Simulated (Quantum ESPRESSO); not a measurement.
# Band energies of AlAs at +1 % isotropic strain

```
AlAs
1.0
    4.04443     0.00000     0.00000
   -2.02221     3.50258     0.00000
    0.00000     0.00000     6.64233
Al As
2 2
Direct
  0.33333   0.66667   0.00071
  0.66667   0.33333   0.50071
  0.33333   0.66667   0.37529
  0.66667   0.33333   0.87529
```

PBE (stringent potentials; Quantum ESPRESSO, PseudoDojo norm-conserving, 104 Ry, no spin-orbit coupling); path ΓMKΓALHA,LM,KH; energies in eV from the valence-band maximum.

```
k (1/Å)  point  band 22  band 23  band 24  band 25  band 26  band 27  band 28  band 29
-------  -----  -------  -------  -------  -------  -------  -------  -------  -------
0.00         Γ    -0.94    -0.94    -0.12     0.00     0.00     1.68     1.78     3.94
0.34              -2.69    -1.95    -1.44    -0.46    -0.29     2.55     3.04     4.29
0.67              -4.08    -3.63    -2.04    -1.50    -0.77     1.93     3.11     3.87
0.90         M    -4.60    -3.44    -2.17    -1.98    -0.88     1.77     2.97     3.77
1.03              -4.59    -3.41    -2.43    -2.01    -1.17     2.22     3.17     3.66
1.41         K    -4.77    -3.92    -2.54    -2.54    -2.37     2.26     5.66     5.66
1.52              -4.63    -3.79    -2.83    -2.28    -2.25     2.34     5.30     5.61
1.83              -3.73    -3.47    -2.64    -1.37    -1.22     3.27     4.05     4.28
2.14              -2.45    -1.88    -1.34    -0.40    -0.36     2.95     3.04     3.64
2.45         Γ    -0.94    -0.94    -0.12     0.00     0.00     1.68     1.78     3.94
2.92         A    -3.44    -0.52    -0.52    -0.52    -0.52     2.43     2.43     4.52
3.22              -3.61    -1.61    -1.61    -0.88    -0.88     3.09     3.09     4.46
3.52              -4.71    -1.90    -1.90    -1.42    -1.42     2.28     2.28     3.82
3.82         L    -5.42    -1.70    -1.70    -1.64    -1.64     1.92     1.92     3.13
4.23              -5.27    -3.19    -3.19    -1.30    -1.30     2.64     2.64     4.67
4.34         H    -5.26    -3.30    -3.30    -1.28    -1.28     2.66     2.66     4.61
4.53              -5.19    -3.01    -3.01    -1.38    -1.38     2.72     2.72     4.77
4.81              -4.46    -2.03    -2.03    -1.70    -1.70     3.26     3.26     4.47
5.09              -3.58    -1.51    -1.51    -0.91    -0.91     3.44     3.44     3.97
5.37         A    -3.44    -0.52    -0.52    -0.52    -0.52     2.43     2.43     4.52
5.37         L    -5.42    -1.70    -1.70    -1.64    -1.64     1.92     1.92     3.13
5.73              -4.71    -3.26    -2.14    -1.83    -0.96     1.81     2.53     3.99
5.85         M    -4.60    -3.44    -2.17    -1.98    -0.88     1.77     2.97     3.77
5.85         K    -4.77    -3.92    -2.54    -2.54    -2.37     2.26     5.66     5.66
5.94              -4.83    -3.89    -2.43    -2.43    -2.43     2.38     5.07     5.07
6.32         H    -5.26    -3.30    -3.30    -1.28    -1.28     2.66     2.66     4.61
```

The PBE gap is direct, 1.68 eV at Γ. Another conduction extremum on the path lies within 0.02 eV, too close to call.

Spin-orbit splittings are left out.

Geometry strained from the cell relaxed with PBEsol, atoms relaxed again.

This is not the ordinary phase of the substance; no match was found in the copy of COD used, and its stability was not checked.
